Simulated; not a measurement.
Input file for the program:

Input:
```yaml
crystal:
  lattice:
    - [3.7339851841, 0.0, 0.0]
    - [0.0, 3.7339851841, 0.0]
    - [0.0, 0.0, 3.7339851841]
  atoms:
    - { symbol: Ga, position: [0.0, 0.0, 0.0] }
    - { symbol: C, position: [0.5, 0.5, 0.5] }
    - { symbol: Ni, position: [0.0, 0.5, 0.5] }
    - { symbol: Ni, position: [0.5, 0.5, 0.0] }
    - { symbol: Ni, position: [0.5, 0.0, 0.5] }
kpoints:
  mp_grid: { grid: [11, 11, 11] }
basis: { xc_grid: 2 }
hamiltonian:
  xc: pbesol
  pseudopotentials: { kind: paw }
scf:
  occupations: { method: gaussian, width: 0.05 }
relax:
  f_tol: 0.002
  max_steps: 60
  cell: { stress_tol: 0.03 }
output: { eigenvalues: true }
```

Output (shortened):

```
Pseudopotential: Ga, paw, valence charge 13
Pseudopotential: C, paw, valence charge 4
Pseudopotential: Ni, paw, valence charge 18
Functional definition: PBEsol
Crystal: 5 atoms, lattice volume = 52.062 Å³
Basis set: ecut = 420 eV, 1021 PW (Γ), exchange–correlation on 50×50×50 points (8 copies of the dense FFT grid, shifted against one another)
Bands: 43, of which v1, the nominal top of the filled ones, is band 36 counted from 1 (35 counted from 0)
Symmetry: 48 space group operations
Space group: Pm-3m (ITA 221), of the structure as read, at distance tolerance 3.7e-5 Å
k-points: 56 of 1331
SCF iter   1: F=—  HF=-21405.467288 eV  |F-HF|=—  |Δ(HF+E_count)|=         —  Δρ=1.90e-2  dr2=1.08e-1  ethr=1.77e-3  ⟨swp⟩=6.0  Hψ=8125  notcnv=0  defer=2
preconditioner: auto → Kerker (q_TF=auto, 2.873 Å⁻¹)
SCF iter   2: F=—  HF=-21405.445504 eV  |F-HF|=—  |Δ(HF+E_count)|=   2.18e-2  Δρ=5.04e-3  dr2=1.02e-2  ethr=1.53e-4  ⟨swp⟩=2.8  Hψ=4935  notcnv=0  defer=150
SCF iter   3: F=—  HF=-21405.443394 eV  |F-HF|=—  |Δ(HF+E_count)|=   2.11e-3  Δρ=1.76e-3  dr2=1.79e-3  ethr=1.44e-5  ⟨swp⟩=1.6  Hψ=2607  notcnv=0  defer=150
SCF iter   4: F=—  HF=-21405.442974 eV  |F-HF|=—  |Δ(HF+E_count)|=   4.20e-4  Δρ=5.38e-4  dr2=1.57e-4  ethr=2.52e-6  ⟨swp⟩=2.0  Hψ=3260  notcnv=0  defer=150
SCF iter   5: F=—  HF=-21405.442924 eV  |F-HF|=—  |Δ(HF+E_count)|=   5.04e-5  Δρ=3.38e-4  dr2=4.69e-5  ethr=2.21e-7  ⟨swp⟩=2.1  Hψ=3417  notcnv=0  defer=150
SCF iter   6: F=—  HF=-21405.442914 eV  |F-HF|=—  |Δ(HF+E_count)|=   9.36e-6  Δρ=6.62e-5  dr2=3.90e-6  ethr=6.60e-8  ⟨swp⟩=2.0  Hψ=2548  notcnv=0  defer=150
SCF iter   7: F=—  HF=-21405.442913 eV  |F-HF|=—  |Δ(HF+E_count)|=   1.04e-6  Δρ=2.23e-5  dr2=3.60e-7  ethr=5.49e-9  ⟨swp⟩=2.3  Hψ=3286  notcnv=0  defer=150
SCF iter   8: F=-21405.442913 eV  HF=-21405.442913 eV  |F-HF|=9.45e-9  |Δ(HF+E_count)|=   9.04e-8  Δρ=4.89e-6  dr2=1.13e-8  ethr=1.41e-10  ⟨swp⟩=8.4  Hψ=10268  notcnv=0
SCF 1 converged in 8 iterations: F = -21405.442913 eV  dr2 = 1.13e-8
relax step   1: F+E_penalty+E_count = -21405.44291313 eV  Δ(F+E_penalty+E_count) = +0.000e0 eV  max|allowed force component| = 0.0 eV/Å  Δτ_max = 0.0000 Å  P = -0.108 GPa  Ω = 52.062 Å³  (8 SCF iters, dr2 threshold 1.00e-7 eV, accepted)
Crystal: 5 atoms, lattice volume = 52.049 Å³
iter 1 solved again at ethr=2.33e-9 eV; its pass at ethr=3.10e-3 eV (dr2=1.66e-6 eV) is discarded
SCF iter   1: F=—  HF=-21405.442946 eV  |F-HF|=—  |Δ(HF+E_count)|=         —  Δρ=5.27e-5  dr2=1.49e-6  ethr=2.33e-9  ⟨swp⟩=2.0  Hψ=9888  notcnv=0
preconditioner: auto → Resta (q_TF=auto, 2.873 Å⁻¹)
SCF iter   2: F=—  HF=-21405.442935 eV  |F-HF|=—  |Δ(HF+E_count)|=   1.00e-5  Δρ=2.47e-5  dr2=4.29e-7  ethr=2.10e-9  ⟨swp⟩=1.0  Hψ=2408  notcnv=0
iter 3 did not close the SCF: its close was put off for the readings that it lacked (scf_convergence_deferred on its scf_iter line)
SCF iter   3: F=-21405.442935 eV  HF=-21405.442935 eV  |F-HF|=1.34e-8  |Δ(HF+E_count)|=   9.03e-8  Δρ=4.60e-6  dr2=1.21e-8  ethr=6.04e-10  ⟨swp⟩=2.0  Hψ=2908  notcnv=0
iter 4 did not close the SCF: its close was put off for the readings that it lacked (scf_convergence_deferred on its scf_iter line)
SCF iter   4: F=-21405.442935 eV  HF=-21405.442935 eV  |F-HF|=1.99e-9  |Δ(HF+E_count)|=   3.03e-9  Δρ=2.16e-6  dr2=1.99e-9  ethr=1.70e-11  ⟨swp⟩=2.0  Hψ=3732  notcnv=0
iter 5 did not close the SCF: its close was put off for the readings that it lacked (scf_convergence_deferred on its scf_iter line)
SCF iter   5: F=-21405.442935 eV  HF=-21405.442935 eV  |F-HF|=6.51e-10  |Δ(HF+E_count)|=  4.91e-10  Δρ=7.73e-7  dr2=3.89e-10  ethr=2.81e-12  ⟨swp⟩=2.0  Hψ=2688  notcnv=0
SCF iter   6: F=-21405.442935 eV  HF=-21405.442935 eV  |F-HF|=1.46e-11  |Δ(HF+E_count)|=  1.64e-10  Δρ=2.48e-7  dr2=2.36e-11  ethr=1.00e-12  ⟨swp⟩=2.1  Hψ=7299  notcnv=0
SCF 2 converged in 6 iterations: F = -21405.442935 eV  dr2 = 2.36e-11
relax step   2: F+E_penalty+E_count = -21405.44293539 eV  Δ(F+E_penalty+E_count) = -2.226e-5 eV  max|allowed force component| = 0.0 eV/Å  Δτ_max = 0.0000 Å  P = -0.052 GPa  Ω = 52.049 Å³  energy of the carried Pulay correction = +1.571e-5 eV  (6 SCF iters, …
Crystal: 5 atoms, lattice volume = 52.036 Å³
iter 1 solved again at ethr=2.03e-9 eV; its pass at ethr=3.10e-3 eV (dr2=1.44e-6 eV) is discarded
SCF iter   1: F=—  HF=-21405.442962 eV  |F-HF|=—  |Δ(HF+E_count)|=         —  Δρ=4.83e-5  dr2=1.30e-6  ethr=2.03e-9  ⟨swp⟩=2.0  Hψ=9881  notcnv=0
preconditioner: auto → Resta (q_TF=auto, 2.873 Å⁻¹)
SCF iter   2: F=—  HF=-21405.442952 eV  |F-HF|=—  |Δ(HF+E_count)|=   1.01e-5  Δρ=2.33e-5  dr2=3.92e-7  ethr=1.82e-9  ⟨swp⟩=1.0  Hψ=2408  notcnv=0
SCF iter   3: F=—  HF=-21405.442952 eV  |F-HF|=—  |Δ(HF+E_count)|=   8.64e-8  Δρ=3.92e-6  dr2=1.09e-8  ethr=5.52e-10  ⟨swp⟩=2.0  Hψ=2906  notcnv=0
iter 4 did not close the SCF: its close was put off for the readings that it lacked (scf_convergence_deferred on its scf_iter line)
SCF iter   4: F=-21405.442952 eV  HF=-21405.442952 eV  |F-HF|=2.37e-9  |Δ(HF+E_count)|=   2.82e-9  Δρ=2.17e-6  dr2=1.99e-9  ethr=1.54e-11  ⟨swp⟩=2.0  Hψ=3720  notcnv=0
iter 5 did not close the SCF: its close was put off for the readings that it lacked (scf_convergence_deferred on its scf_iter line)
SCF iter   5: F=-21405.442952 eV  HF=-21405.442952 eV  |F-HF|=6.48e-10  |Δ(HF+E_count)|=  7.35e-10  Δρ=9.01e-7  dr2=4.93e-10  ethr=2.80e-12  ⟨swp⟩=2.0  Hψ=2688  notcnv=0
SCF iter   6: F=-21405.442952 eV  HF=-21405.442952 eV  |F-HF|=7.28e-12  |Δ(HF+E_count)|=  1.46e-10  Δρ=2.53e-7  dr2=2.18e-11  ethr=1.00e-12  ⟨swp⟩=2.2  Hψ=7690  notcnv=0
SCF 3 converged in 6 iterations: F = -21405.442952 eV  dr2 = 2.18e-11
relax step   3: F+E_penalty+E_count = -21405.44295194 eV  Δ(F+E_penalty+E_count) = -1.655e-5 eV  max|allowed force component| = 0.0 eV/Å  Δτ_max = 0.0000 Å  P =  0.000 GPa  Ω = 52.036 Å³  energy of the carried Pulay correction = +3.028e-5 eV  (6 SCF iters, …
Crystal: 5 atoms, lattice volume = 52.036 Å³
iter 1 solved again at ethr=3.99e-8 eV; its pass at ethr=3.10e-3 eV (dr2=2.83e-5 eV) is discarded
SCF iter   1: F=—  HF=-21405.442926 eV  |F-HF|=—  |Δ(HF+E_count)|=         —  Δρ=2.47e-6  dr2=7.90e-10  ethr=3.99e-8  ⟨swp⟩=3.1  Hψ=15112  notcnv=0
preconditioner: auto → Resta (q_TF=auto, 2.873 Å⁻¹)
SCF iter   2: F=—  HF=-21405.442916 eV  |F-HF|=—  |Δ(HF+E_count)|=   1.04e-5  Δρ=1.23e-6  dr2=2.69e-10  ethr=1.11e-12  ⟨swp⟩=3.4  Hψ=6546  notcnv=0
SCF iter   3: F=—  HF=-21405.442916 eV  |F-HF|=—  |Δ(HF+E_count)|=  7.28e-12  Δρ=6.42e-7  dr2=6.20e-11  ethr=1.00e-12  ⟨swp⟩=1.0  Hψ=2408  notcnv=0
iter 4 did not close the SCF: its close was put off for the readings that it lacked (scf_convergence_deferred on its scf_iter line)
SCF iter   4: F=-21405.442916 eV  HF=-21405.442916 eV  |F-HF|=1.82e-11  |Δ(HF+E_count)|=  1.09e-11  Δρ=1.51e-7  dr2=7.00e-12  ethr=1.00e-12  ⟨swp⟩=1.0  Hψ=2408  notcnv=0
iter 5 did not close the SCF: its close was put off for the readings that it lacked (scf_convergence_deferred on its scf_iter line)
SCF iter   5: F=-21405.442916 eV  HF=-21405.442916 eV  |F-HF|=0.00e0  |Δ(HF+E_count)|=  3.64e-12  Δρ=5.76e-8  dr2=8.14e-13  ethr=1.00e-12  ⟨swp⟩=1.0  Hψ=2408  notcnv=0
iter 6 did not close the SCF: its close was put off for the readings that it lacked (scf_convergence_deferred on its scf_iter line)
SCF iter   6: F=-21405.442916 eV  HF=-21405.442916 eV  |F-HF|=3.64e-12  |Δ(HF+E_count)|=  3.64e-12  Δρ=3.48e-8  dr2=4.73e-13  ethr=1.00e-12  ⟨swp⟩=1.0  Hψ=2408  notcnv=0
iter 7 did not close the SCF: its close was put off for the readings that it lacked (scf_convergence_deferred on its scf_iter line)
SCF iter   7: F=-21405.442916 eV  HF=-21405.442916 eV  |F-HF|=0.00e0  |Δ(HF+E_count)|=  3.64e-12  Δρ=7.28e-9  dr2=1.13e-14  ethr=1.00e-12  ⟨swp⟩=1.0  Hψ=2408  notcnv=0
SCF iter   8: F=-21405.442916 eV  HF=-21405.442916 eV  |F-HF|=7.28e-12  |Δ(HF+E_count)|=    0.00e0  Δρ=2.25e-9  dr2=1.50e-15  ethr=1.00e-12  ⟨swp⟩=3.4  Hψ=8639  notcnv=0
SCF 4 converged in 8 iterations: F = -21405.442916 eV  dr2 = 1.50e-15
relax step   4: F+E_penalty+E_count = -21405.44291591 eV  Δ(F+E_penalty+E_count) = +3.603e-5 eV  max|allowed force component| = 0.0 eV/Å  Δτ_max = 0.0000 Å  P =  0.000 GPa  Ω = 52.036 Å³  stress off target by 3.01e-4 GPa  SCF on the basis re-selected at this …
basis re-selected at this cell: Δ(F+E_penalty+E_count) = +3.603e-5 eV, ΔP =  0.000 GPa vs the last step
the relaxation is at rest under the 48 symmetry operations that the run kept from its start: a minimum is not shown …
SCF converged after 8 iterations
Stability not checked: this state was not tested for a lower state beside it, because too few of the mixer's solves of this state at the end of the SCF gave a …
Free energy (F): -21405.442916 eV
Harris-Foulkes:  -21405.442916 eV  (|F-HF|=7.28e-12)
Internal energy: -21405.440770 eV  (E = F + TS)
E sigma→0 (E₀):  -21405.441843 eV
Entropy (-TS):   -0.002146 eV (-0.429 meV/atom)
Fermi energy:    16.827380 eV
--- Per-component energies (eV) ---
  E_band       = -863.494935
  E_kinetic    = 1060.420816
  E_local      = -12748.038928  (includes V_loc(G=0)·N_el)
  E_nonlocal   = 2369.988652
  E_hartree    = 5451.454143
  E_xc         = -371.859422
  E_vxc        = -448.494304  (∫ρ·V_xc dr)
  E_paw        = -6836.217570  (= ΣΔE_a)
  E_vpaw       = -2000.280560  (= ΣTr[D̂ρ^β])
  E_aug_tail   = 0.001102  (compensation charges beyond the density's cutoff)
  E_ewald      = -10332.665508
  E_core_change = 1.475945  (= ΣΔE_core)
  E_smearing   = -0.002146  (= −TS)
  E_closure    =  0.000000  (closes the sum)
  Σ components = -21405.442916   (vs F -21405.442916, Δ=0.00e0)
  [band-id]    e_kinetic+e_local+e_nonlocal+2·e_hartree+e_vxc+e_vpaw+e_augmentation_tail = -863.494937   (vs E_band -863.494935, Δ=-2.14e-6)
--- Forces (eV/Å), atoms counted from 1 ---
  atom   1  Ga     0.00000000     0.00000000     0.00000000
  atom   2  C      0.00000000     0.00000000     0.00000000
  atom   3  Ni     0.00000000     0.00000000     0.00000000
  atom   4  Ni     0.00000000     0.00000000     0.00000000
  atom   5  Ni     0.00000000     0.00000000     0.00000000
  max |Σ_I F_I| component: 0.0 eV/Å
--- Stress (GPa, compression-positive) ---
       -0.000301       0.000000       0.000000
        0.000000      -0.000301       0.000000
        0.000000       0.000000      -0.000301
  P = ⅓ Tr σ = -0.0003 GPa (-0.003 kbar)
--- Band table (eV; the first three rows and the last of 56) ---
  k-point 0: bands = ["-86.4466", "-86.4302", "-86.4302", "-47.4325", "-47.4325", "-47.4325", "-46.7869", "-46.7869", "-46.7869", "-46.7779", "-46.7779", "-46.7779", "1.6884", "1.6884", "1.7235", "1.7235", "1.7235", "2.4308", "7.9870", "12.7380", "12.7380", …
  k-point 1: bands = ["-86.4463", "-86.4305", "-86.4302", "-47.4324", "-47.4324", "-47.4323", "-46.7872", "-46.7868", "-46.7868", "-46.7781", "-46.7781", "-46.7779", "1.6894", "1.6928", "1.7231", "1.7231", "1.7238", "2.4936", "8.0119", "12.3278", "12.5957", …
  k-point 2: bands = ["-86.4455", "-86.4314", "-86.4302", "-47.4321", "-47.4321", "-47.4316", "-46.7880", "-46.7864", "-46.7864", "-46.7788", "-46.7788", "-46.7781", "1.6921", "1.7045", "1.7222", "1.7222", "1.7248", "2.6731", "8.0562", "11.5994", "12.3739", …
  k-point 55: bands = ["-86.4359", "-86.4356", "-86.4356", "-47.5065", "-47.3907", "-47.3907", "-46.8182", "-46.8180", "-46.8180", "-46.7506", "-46.7506", "-46.7504", "1.6822", "1.6833", "1.6833", "1.7732", "1.7732", "5.2835", "9.2947", "9.2947", "9.3041", …
--- Relaxed structure (3 steps of the walk, 3 accepted, 1 SCFs on fresh bases) ---
  F+E_penalty+E_count = -21405.44291591 eV   max|allowed force component| = 0.0 eV/Å   (the final SCF, on the basis selected at the relaxed cell)
  cell:  # Å, volume = 52.0364 Å³
    - [3.733381447326903, 0.0, 0.0]
    - [0.0, 3.733381447326903, 0.0]
    - [0.0, 0.0, 3.733381447326903]
  atoms:
    - { symbol: Ga, position: [0.0, 0.0, 0.0] }
    - { symbol: C, position: [0.49999999999999994, 0.49999999999999994, 0.49999999999999994] }
    - { symbol: Ni, position: [0.0, 0.49999999999999994, 0.49999999999999994] }
    - { symbol: Ni, position: [0.49999999999999994, 0.49999999999999994, 0.0] }
    - { symbol: Ni, position: [0.49999999999999994, 0.0, 0.49999999999999994] }
```

Cost: roughly 40 core-seconds on shared cores.

The cell is a constructed one: a structure type filled with these elements; the Crystallography Open Database copy checked does not list it. Whether it is the stable phase at ambient conditions was not checked. Symmetry was held in the PBEsol relaxation; its stability against distortions is not shown here. No spin polarisation was allowed. Spin–orbit coupling is left out wherever it is not named.

Potentials: the later of the program's two PAW sets.

The program is a plane-wave DFT code.
